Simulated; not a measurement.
An input:

Input:
```yaml
crystal:
  lattice:
    - [1.8909593683, 1.0917459003, 3.3672689381]
    - [-1.8909593683, 1.0917459003, 3.3672689381]
    - [0.0, -2.1834918006, 3.3672689381]
  atoms:
    - { symbol: As, position: [0.2301809823, 0.2301809823, 0.2301809823] }
    - { symbol: As, position: [0.7698190177, 0.7698190177, 0.7698190177] }
kpoints:
  mp_grid: { grid: [13, 13, 13] }
  band_path:
    path:
      - [[0.0, 0.0, 0.0], [0.5, 0.5, 0.5], [0.7632529817, 0.2367470183, 0.5]]  # Γ-T-H_2
      - [[0.5, -0.2367470183, 0.2367470183], [0.5, 0.0, 0.0], [0.0, 0.0, 0.0], [0.3683735091, -0.3683735091, 0.0]]  # H_0-L-Γ-S_0
      - [[0.6316264909, 0.0, 0.3683735091], [0.5, 0.0, 0.5], [0.0, 0.0, 0.0]]  # S_2-F-Γ
    npoints: 16
basis: { xc_grid: 2 }
hamiltonian:
  xc: pbesol
  pseudopotentials: { kind: paw }
scf:
  n_extra_bands: 8
  convergence: { dr2_threshold: 0.0000000001 }
  occupations: { method: gaussian, width: 0.05 }
checkpoint: { write: metal.run }
output:
  forces: true
  stress: true
  eigenvalues: true
  cutoff_correction: 700 eV
  dos:
    e_range: [-15.0, 12.0]
    de: 0.05
    nscf_kmesh: { grid: [20, 20, 20] }
    projected: { site_lists: { cell: [As] } }
```

Q: How many symmetry operations and irreducible k-points will the run report?

A: 12 operations, 231 of 2197 k-points.

Q: With a cutoff of 420 eV, how many plane waves at Γ?

A: 821.

It took roughly 72 core-seconds on shared server cores.

Space group R-3m (A7 (α-As type)). Symmetry was held in the PBEsol relaxation.

Potentials: the later of the program's two PAW sets.

The program is a plane-wave DFT code.
